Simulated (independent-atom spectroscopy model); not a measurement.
Data sheet for HoCdCu₄ from an independent-atom model

Density 9.337 g/cm³ (from a cell in the Crystallography Open Database); formula mass 532 g/mol; mass fractions Ho 31.0 %, Cd 21.1 %, Cu 47.8 %.

**X-ray fluorescence.** Calculated with the Sherman equation for a thick sample under monochromatic light: primary fluorescence only, ideal detector. Only a fixed set of main lines is modelled (Kα, Kβ; from Sc Lℓ, Lη, Lα, Lβ1-4,6,15, Lγ1-3; from Gd Mα and Mβ, which are rough), and Siegbahn partners within 80 eV are merged at their weighted mean. Lines under 1 keV or 0.3 % are left out.

Conditions: 59.54 keV photons, incidence 90°, take-off 30° from the surface.

```
energy (keV)  assignment  relative intensity  depth (μm)
       6.716    Ho Lα1,2                0.95         3.0
       7.526      Ho Lβ1                0.72         4.0
       8.041    Cu Kα1,2                 1.1         4.7
      22.984      Cd Kα2                 5.0          19
      23.174      Cd Kα1                 9.5          20
      26.083    Cd Kβ1,3                 3.5          26
      26.644      Cd Kβ2                0.65          27
      46.700      Ho Kα2                54.4          61
      47.547      Ho Kα1               100.0          63
      53.695      Ho Kβ3                13.0          77
      53.877      Ho Kβ1                25.3          77
      55.299      Ho Kβ2                 9.1          80
```

The depth is the 1/e sampling depth of each line in this geometry.

**Photon attenuation.** Computed as the mass-weighted sum of elemental attenuation coefficients from the Elam tables.

| hν (keV) | μ/ρ (cm²/g) | half-value layer (mm) | photo (%) | coherent (%) | incoherent (%) |
| --- | --- | --- | --- | --- | --- |
| 10 | 223.1 | 0.00333 | 98.9 | 1.1 | 0.0 |
| 17.4 | 51.82 | 0.0143 | 97.3 | 2.5 | 0.2 |
| 24.3 | 21.03 | 0.0353 | 95.5 | 4.0 | 0.5 |
| 30 | 18.46 | 0.0402 | 96.0 | 3.4 | 0.6 |
| 34.5 | 12.71 | 0.0584 | 95.1 | 4.0 | 0.9 |
| 50 | 4.691 | 0.158 | 91.4 | 6.0 | 2.5 |
| 100 | 1.625 | 0.457 | 87.4 | 5.5 | 7.2 |
| 356 | 0.1358 | 5.47 | 31.0 | 6.3 | 62.7 |
| 511 | 0.09518 | 7.80 | 17.6 | 4.5 | 78.0 |

**Electron mean free paths.** Computed with TPP-2M (inelastic) and free-atom Dirac partial waves (elastic, transport); the effective attenuation length for overlayers is L = λ(1 − 0.738 ω) with albedo ω = λ/(λ + λ_tr). The TPP-2M gap parameter is set to 0, which shortens the paths if the solid is an insulator. Both formulas are extrapolated above 2 keV.

TPP-2M valence count per formula unit: 65; free-electron plasmon energy 30.8 eV.

| energy (eV) | inelastic λ (nm) | elastic (nm) | transport (nm) | albedo | attenuation length (nm) |
| --- | --- | --- | --- | --- | --- |
| 100 | 0.427 | 0.330 | 0.893 | 0.324 | 0.325 |
| 200 | 0.543 | 0.410 | 1.05 | 0.341 | 0.406 |
| 201 | 0.544 | 0.411 | 1.05 | 0.341 | 0.407 |
| 300 | 0.675 | 0.486 | 1.26 | 0.349 | 0.501 |
| 616 | 1.08 | 0.688 | 2.25 | 0.324 | 0.819 |
| 1200 | 1.75 | 0.962 | 4.69 | 0.272 | 1.40 |
| 3000 | 3.58 | 1.57 | 15.5 | 0.187 | 3.09 |
| 10000 | 9.69 | 3.28 | 92.2 | 0.095 | 9.01 |
